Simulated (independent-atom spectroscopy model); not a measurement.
Electron backscattering and penetration of YbSi₂Os₂

Material: YbSi₂Os₂, density 12.432 g/cm³ (from a cell in the Crystallography Open Database). Monte Carlo simulation with 6000 electron tracks, free-atom Dirac elastic cross sections and the Joy-Luo stopping power; no straggling, secondaries or channelling.

Input settings:

```yaml
task: "sem"
elements: ["Yb", "Si", "Os"]
counts: [1, 2, 2]
density: 12.432   # g/cm^3
beam_energy: [3, 15, 20]   # keV
tilt: 70   # deg
```

Beam tilt 70° from the normal.

```
beam (keV)  backscatter coefficient  mean exit energy / beam energy  depth holding 99 % of tracks (nm)  median deposition depth (nm)  radius holding 90 % of exits (nm)
         3                     0.64                            0.78                                 44                           8.5                                 26
        15                     0.67                            0.84                                440                           110                                240
        20                     0.68                            0.85                                700                           180                                380
```

Run: 0.78 s of CPU time on 1 thread of Intel(R) Xeon(R) Processor @ 2.60GHz (shared host), peak memory 0.87 GiB.
